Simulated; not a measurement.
# GaN with yttrium replacing Ga: gradients before and after relaxing the atoms

Start: a supercell of GaN (wurtzite type, P6_3mc) built from a COD entry (the entry's cell lengths or inner coordinates differ somewhat from later room-temperature determinations), with all atoms left at the host's positions.

```cif
data_YGa15N16
_symmetry_space_group_name_H-M 'P3m1'
_symmetry_Int_Tables_number 156
_cell_length_a 6.3600
_cell_length_b 6.3600
_cell_length_c 10.3320
_cell_angle_alpha 90.000
_cell_angle_beta 90.000
_cell_angle_gamma 120.000
loop_
_atom_site_label
_atom_site_type_symbol
_atom_site_symmetry_multiplicity
_atom_site_Wyckoff_symbol
_atom_site_fract_x
_atom_site_fract_y
_atom_site_fract_z
Y Y 1 a 0.0000 0.0000 0.0000
Ga2 Ga 1 a 0.0000 0.0000 0.5000
Ga3 Ga 3 d 0.0000 0.5000 0.0000
Ga4 Ga 3 d 0.0000 0.5000 0.5000
Ga9 Ga 3 d 0.1667 0.8333 0.2500
Ga10 Ga 3 d 0.1667 0.8333 0.7500
Ga15 Ga 1 c 0.6667 0.3333 0.2500
Ga16 Ga 1 c 0.6667 0.3333 0.7500
N17 N 1 a 0.0000 0.0000 0.1875
N18 N 1 a 0.0000 0.0000 0.6875
N19 N 3 d 0.0000 0.5000 0.1875
N20 N 3 d 0.0000 0.5000 0.6875
N25 N 3 d 0.1667 0.8333 0.4375
N26 N 3 d 0.1667 0.8333 0.9375
N31 N 1 c 0.6667 0.3333 0.4375
N32 N 1 c 0.6667 0.3333 0.9375
```

One atom of each set is listed.

Level of theory: DFT, PBE, plane waves and PAW, scalar-relativistic, 420 eV cutoff, Γ-centred 4×4×2 k-points, Fermi–Dirac smearing 0.01 eV.

The largest force at the start is 6.2 eV/Å. Relaxing the ions at fixed cell moves them by 0.270 Å at most (atom 17, N) and 0.079 Å rms.

```json
{"site": "Y", "moved (Å)": "0.038", "first shell before": "4 N at 1.94–1.95 Å", "first shell after": "4 N at 2.12–2.17 Å", "V_zz before (10²¹ V/m²)": "-0.48", "η before": "0.00"}
{"site": "Ga2", "moved (Å)": "0.013", "first shell before": "4 N at 1.94–1.95 Å", "first shell after": "4 N at 1.94–1.96 Å", "V_zz before (10²¹ V/m²)": "0.13", "η before": "0.00"}
{"site": "Ga3", "moved (Å)": "0.035", "first shell before": "4 N at 1.94–1.95 Å", "first shell after": "4 N at 1.90–1.96 Å", "V_zz before (10²¹ V/m²)": "-0.74", "η before": "0.10"}
{"site": "Ga4", "moved (Å)": "0.016", "first shell before": "4 N at 1.94–1.95 Å", "first shell after": "4 N at 1.92–1.94 Å", "V_zz before (10²¹ V/m²)": "-0.31", "η before": "0.00"}
{"site": "Ga9", "moved (Å)": "0.065", "first shell before": "4 N at 1.94–1.95 Å", "first shell after": "4 N at 1.91–1.95 Å", "V_zz before (10²¹ V/m²)": "-0.78", "η before": "0.16"}
{"site": "Ga10", "moved (Å)": "0.065", "first shell before": "4 N at 1.94–1.95 Å", "first shell after": "4 N at 1.91–1.95 Å", "V_zz before (10²¹ V/m²)": "-0.28", "η before": "0.19"}
{"site": "Ga15", "moved (Å)": "0.031", "first shell before": "4 N at 1.94–1.95 Å", "first shell after": "4 N at 1.94–1.95 Å", "V_zz before (10²¹ V/m²)": "-0.45", "η before": "0.00"}
{"site": "N17", "moved (Å)": "0.270", "first shell before": "1 Y at 1.94 Å, 3 Ga at 1.95 Å", "first shell after": "3 Ga at 1.91 Å, 1 Y at 2.17 Å", "V_zz before (10²¹ V/m²)": "-5.11", "η before": "0.00"}
{"site": "N19", "moved (Å)": "0.009", "first shell before": "4 Ga at 1.94–1.95 Å", "first shell after": "4 Ga at 1.95–1.96 Å", "V_zz before (10²¹ V/m²)": "-0.10", "η before": "0.03"}
{"site": "N20", "moved (Å)": "0.029", "first shell before": "4 Ga at 1.94–1.95 Å", "first shell after": "4 Ga at 1.92–1.93 Å", "V_zz before (10²¹ V/m²)": "-0.16", "η before": "0.56"}
{"site": "N25", "moved (Å)": "0.053", "first shell before": "4 Ga at 1.94–1.95 Å", "first shell after": "4 Ga at 1.93–1.94 Å", "V_zz before (10²¹ V/m²)": "0.18", "η before": "0.97"}
{"site": "N26", "moved (Å)": "0.167", "first shell before": "3 Ga at 1.94–1.95 Å, 1 Y at 1.95 Å", "first shell after": "3 Ga at 1.90–1.91 Å, 1 Y at 2.12 Å", "V_zz before (10²¹ V/m²)": "-5.23", "η before": "0.01"}
```

Question: How do the gradients change?

Answer: 

```tsv
site	V_zz after	η after	change of V_zz
Y	-2.80	0.00	-2.32
Ga2	1.52	0.00	+1.39
Ga3	3.35	0.50	–
Ga4	-0.37	0.08	-0.06
Ga9	1.88	0.87	–
Ga10	1.10	0.31	–
Ga15	0.29	0.00	+0.74
N17	-5.69	0.00	-0.58
N19	0.38	0.72	–
N20	-0.38	0.79	-0.22
N25	-0.89	0.24	–
N26	-5.67	0.00	-0.44
```

The largest change of V_zz along a kept axis is on Y, from -0.48 to -2.80. Small gradients that grow severalfold: Ga10 (-0.28 to 1.10), Ga2 (0.13 to 1.52). In per cent, |V_zz| changes by +8 to +11 on N (all sites that start above 0.5, bar those whose gradient vanishes or changes sign or whose main axis turns by over 40°). Where |V_zz| stays above 0.1 and the axes keep their order, η moves most on N20, from 0.56 to 0.79. V_zz changes sign on Ga15 (same axis), N18 (same axis) (not all in the table). On Ga9, Ga3, Ga10, N25, N19 the largest principal value lies along another axis in the second run, so the two V_zz can't be compared directly. The table leaves out 4 of the 16 sites, with |V_zz| up to 0.58; their tensors move by 0.57 at most along any direction. The statements above cover all sites. The host's own positions weren't relaxed first, so part of the change far from the defect can be the host's relaxation.

The defect repeats with the cell of 32 atoms, so it feels its images: sites between two images don't show the values beside a lone defect, and zeros or small values of η there can come from the images' arrangement. Ga and N carry a gradient in the pure host already, so the values there aren't the defect's effect alone. Without spin–orbit coupling (the program notes it for Y) the gradients can shift by some per cent, and by up to a factor of two, as the program warns.
Before: The cell keeps the host's lattice, where the PBE pressure is 16 GPa. The neighbours have not yet relaxed around the defect (largest force 6.2 eV/Å), so the values at and beside it are those of a strained start, not of the defect in a real crystal.
After: The relaxation keeps the site symmetry 3m of the start, so the impurity can move only along its axis; a start off the site could end lower. The cell keeps the host's lattice, where the PBE pressure is 14 GPa.

Timing: of two timed runs behind this (inputs of 32 atoms), the shorter needed 34 s of wall time and the longer 97 s, on one thread of Intel Xeon 6975P-C (Granite Rapids). Launch command: `dft run input.yaml --threads 1 --pin off --max-ram 3072MiB --backend cpu --events-out ev --progress --plain --runs-dir out`. The machines were shared, so the times are rough. The program was a development build.
